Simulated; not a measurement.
Relaxed candidate structures of VBiO₄:

A. P2₁ (No. 4), mP12; a = 4.5920 Å, b = 8.6457 Å, c = 5.2209 Å, α = γ = 90.00°, β = 115.58°; V 2a (0.020, 0.252, 0.424); Bi 2a (0.388, 0.464, 0.062); O 2a (0.643, 0.268, 0.392); O 2a (0.052, 0.075, 0.299); O 2a (0.299, 0.273, 0.780); O 2a (0.024, 0.401, 0.200); non-magnetic

B. I-4m2 (No. 119), tI12; a = 6.7580 Å, b = 6.7580 Å, c = 3.3638 Å, α = 90.00°, β = 90.00°, γ = 90.00°; Bi 2c (0.000, 0.500, 0.250); O 8i (0.225, 0.000, 0.259); V 2b (0.000, 0.000, 0.500); non-magnetic

C. I4₁/a, origin choice 1 (No. 88), tI24; a = b = 5.121 Å, c = 11.623 Å, α = β = γ = 90.00°; Bi 4a (0.000, 0.000, 0.000); V 4b (0.000, 0.000, 0.500); O 16f (0.251, 0.361, 0.079); non-magnetic

D. P2/c (No. 13), mP12; a = 4.7623 Å, b = 3.8067 Å, c = 9.5046 Å, α = 90.00°, β = 99.74°, γ = 90.00°; V 2f (0.500, 0.321, 0.250); O 4g (0.317, 0.046, 0.340); O 4g (0.238, 0.505, 0.118); Bi 2a (0.000, 0.000, 0.000); non-magnetic

Question: Rank these by energy per atom (lowest first), as r2SCAN (plane waves to 500 eV, PAW, scalar-relativistic) gives it.

Answer: C (reference), A (+53 meV/atom), D (+135 meV/atom), B (+296 meV/atom)

Question: Give each candidate's band gap.

Answer: No candidate is metallic. A: 3.30 eV (no spin-orbit coupling); B: 1.64 eV (no spin-orbit coupling); C: 2.50 eV (no spin-orbit coupling); D: 2.08 eV (no spin-orbit coupling).

1 run with a doubtful electronic state, a coarser numerical grid, an end not at rest or a source that can't be used is left out. 1 generated cell of layers, chains or molecules, poorly bound without dispersion, is left out. Each run could gain symmetry but not lose that of its start, so entries can be saddle points. All of these are generated cells (placed on structure types, drawn at random, substituted or restacked) that were not matched to a known phase here. Each structure is listed in the lowest spin state found for it. Energies are at zero temperature and pressure, without zero-point motion. No spin polarisation in the result. The d or f electrons are treated with no Hubbard U. Without spin-orbit coupling the bands of the heavy element are not split, so the gap can be far off. Gaps of cells over 8 atoms come from the SCF mesh and high-symmetry points alone.
